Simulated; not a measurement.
Molecular dynamics of Th2CoSi3

Level of theory: DFT, PBE, scalar-relativistic, collinear spin; plane waves to 420 eV with PAW datasets, Γ-centred 4×4×2 mesh, 0.05 eV Gaussian smearing; PAW files: the program's generated set soft_2.

The chain of runs began from a structure of the Materials Project database, expanded in volume; all values here are this work's own. Such entries can be computed or ordered models and not known phases.

A 1×2×1 supercell of the relaxed crystal (12 atoms) starts from its ideal positions with Maxwell–Boltzmann velocities for 600 K; NVE (no thermostat), time step 3.0 fs.

```xyz
12
Lattice="4.091 0.000 0.000 -4.091 7.086 0.000 0.000 0.000 8.170" Properties=species:S:1:pos:R:3 pbc="T T T"
Co    0.000    0.000    0.000
Si    0.000    0.000    4.085
Si    2.046    1.181    0.000
Si    2.046    1.181    4.085
Th    0.000    2.362    1.960
Th    0.000    2.362    6.210
Co   -2.046    3.543    0.000
Si   -2.046    3.543    4.085
Si    0.000    4.724    0.000
Si    0.000    4.724    4.085
Th   -2.046    5.905    1.960
Th   -2.046    5.905    6.210
```

Starting moments (μB, in the order of the atoms): 0.3, 0.0, 0.0, 0.0, 0.0, 0.0, 0.3, 0.0, 0.0, 0.0, 0.0, 0.0.

Problem. How do temperature, potential energy and pressure develop over the first steps?

Solution. Kinetic energy flows into the lattice: the temperature goes from 600 K to a minimum of 178 K at 69 fs and stands at 303 K after 90 fs, with the potential energy 35 meV/atom over the start. All atoms start at the bottom of their wells, so equipartition hands about half of the kinetic energy to the potential: the mean over the second half of the steps is 252 K against 300 K for an even split. The run is far too short for thermal averages. The temperature counts 3N − 3 degrees of freedom, and the pressure holds the kinetic part.

```
t (fs)  T (K)  E_pot − E_pot(0) (meV/atom)  P (GPa)  rms shift (Å)  drift of the conserved energy (meV/atom)
   0.0    600                          0.0     0.57          0.000                                      0.00
   6.0    551                          5.8     0.64          0.035                                      0.03
  12.0    425                         20.9     0.86          0.066                                      0.17
  18.0    294                         36.6     1.08          0.090                                      0.32
  24.0    232                         43.9     1.16          0.105                                      0.34
  30.0    250                         41.7     1.08          0.113                                      0.24
  36.0    302                         35.4     0.94          0.115                                      0.15
  42.0    338                         31.1     0.85          0.117                                      0.11
  48.0    335                         31.5     0.87          0.119                                      0.12
  54.0    294                         36.5     0.99          0.123                                      0.16
  60.0    235                         43.5     1.16          0.126                                      0.22
  66.0    188                         49.0     1.28          0.128                                      0.27
  72.0    180                         50.1     1.29          0.126                                      0.27
  78.0    212                         46.2     1.21          0.121                                      0.23
  84.0    264                         40.0     1.10          0.114                                      0.17
  90.0    303                         35.4     1.03          0.108                                      0.13
```

Positions (Å) and forces (eV/Å) at t = 84.0 fs:

```xyz
12
Lattice="4.091 0.000 0.000 -4.091 7.086 0.000 0.000 0.000 8.170" Properties=species:S:1:pos:R:3:forces:R:3 pbc="T T T"
Co   -0.012   -0.022    0.003   -0.057    0.443    0.032
Si    0.057    0.026    4.049   -0.068   -0.497   -0.190
Si    2.016    1.227    0.108    0.069   -0.673   -0.354
Si    2.098    1.123    4.065   -0.167    0.270   -0.277
Th    0.006    2.450    2.015   -0.218   -0.496   -0.260
Th   -0.105    2.321    6.183    0.595    0.329    0.983
Co   -2.052    3.508    0.026    0.424    0.557   -0.016
Si   -2.140    3.446    4.183    0.367    0.847   -0.248
Si    0.104    4.773    0.023   -0.895   -0.730   -0.797
Si   -0.056    4.754    4.164    0.062   -0.374   -0.197
Th   -2.038    5.749    1.909    0.327    1.033    0.678
Th   -1.953    6.030    6.196   -0.438   -0.709    0.646
```

Cost: 6 min on 8 threads of Arm Neoverse V1, with other jobs on the host, peak memory 1.3 GiB.

Spin–orbit coupling, which matters for such heavy elements, is left out. The starting moments died out; a magnetic state reached from other starts isn't excluded. The k-mesh is coarse, so small energy differences aren't converged.
